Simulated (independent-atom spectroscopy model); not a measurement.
Calculated for a thin film: kinematic factor at the mean atomic weight, Rutherford cross section in the laboratory frame with L'Ecuyer screening, area = atoms × cross section. Energy loss, isotope splitting and nuclear resonances are left out, resolution is ideal, and atoms about as light as the ion give no peak. Conditions: 2 MeV ⁴He ions, scattering angle 170°.

Problem. Which composition gives this spectrum?

| energy (keV) | relative intensity |
| --- | --- |
| 1215 | 12.5 |
| 1791 | 100.0 |

In this model the signal per atom, relative to the largest, is 0.0697 for the peak at 1215, 1.00 for the peak at 1791.

A. Nd₃S₄
B. Nd₅S₄
C. Nd₅S₉
D. NdS

Solution. C. Assignments: 1215 S, 1791 Nd. Intensity over signal per atom gives S 12.5/0.0697 ≈ 180, Nd 100.0/1.00 ≈ 100, in the ratio 9 : 5.
